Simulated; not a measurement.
Total density of states per atom from DFT-PBEsol with PAW potentials, in 0.25 eV bins, energy from the Fermi level:

(E (eV), states/eV/atom): (-5.85, 0.00); (-5.60, 0.03); (-5.35, 0.05); (-5.10, 0.07); (-4.85, 0.09); (-4.60, 0.11); (-4.35, 0.14); (-4.10, 0.16); (-3.85, 0.20); (-3.60, 0.25); (-3.35, 0.33); (-3.10, 0.84); (-2.85, 0.99); (-2.60, 1.14); (-2.35, 1.25); (-2.10, 1.39); (-1.85, 1.02); (-1.60, 0.95); (-1.35, 1.21); (-1.10, 1.28); (-0.85, 1.63); (-0.60, 1.63); (-0.35, 0.56); (-0.10, 0.69); (0.15, 1.71); (0.40, 1.65); (0.65, 1.60); (0.90, 1.74); (1.15, 1.80); (1.40, 1.88); (1.65, 1.27); (1.90, 0.84); (2.15, 0.78); (2.40, 0.73); (2.65, 0.70); (2.90, 0.69); (3.15, 0.69); (3.40, 0.70); (3.65, 0.74); (3.90, 0.91)

Task: Pick the material that matches.
A. I, molecular I2 type
B. Zn, hcp (Mg type)
C. Zr, hcp (Mg type)
D. Co, hcp (Mg type)

Result: C, Zr, hcp (Mg type). Within 0.5 eV of the Fermi level: Zr 4d 89 %, Zr 5s 5 %. Projections are on Löwdin-orthogonalised atomic valence shells; empty p or d shells of many metals are not among them.

Space group P6_3/mmc (hcp (Mg type)). Symmetry was held in the PBEsol relaxation. No spin polarisation was allowed. Scalar-relativistic: spin–orbit coupling is off unless named, which matters more the heavier the elements.

Potentials: the earlier of the program's two PAW sets. The files were generated under PBE; for other functionals the program regenerates the frozen cores, and for LDA and PBEsol the local potential too.
